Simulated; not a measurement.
PbS (rock salt, space group No. 225) under volume change, the unnamed program at the r²SCAN level (PAW), scaled uniformly.

```tsv
V (Å³/atom)	E − E(relaxed) (meV/atom)	P (GPa)	gap on the k-mesh (eV)
24.255	46.0	6.68	0.29
25.055	19.3	4.09	0.44
25.855	?	?	?
26.654	0.0	0.00	0.69
27.454	4.1	-1.60	0.79
28.253	?	?	?
29.053	33.4	-4.14	0.96
```

Q: Complete the blanks.

A: 
- 25.855, E − E(relaxed) (meV/atom): 4.6
- 25.855, P (GPa): 1.88
- 25.855, gap on the k-mesh (eV): 0.58
- 28.253, E − E(relaxed) (meV/atom): 15.6
- 28.253, P (GPa): -2.97
- 28.253, gap on the k-mesh (eV): 0.88

Q: What does a third-order Birch–Murnaghan fit give for V₀, B₀ and B′?

A: V₀ = 26.66 Å³/atom, B₀ = 57.8 GPa, B′ = 4.3.

Q: How does the gap respond to pressure near equilibrium?

A: dE_g/d ln V ≈ 3.7 eV, so dE_g/dP = −(dE_g/d ln V)/B₀ ≈ -63 meV/GPa (for the gap sampled on this mesh).

Space group Fm-3m (rock salt). The cell was relaxed with r²SCAN under the symmetry of its start. Spin–orbit coupling is left out wherever it is not named.

Potentials: the later of the program's two PAW sets.
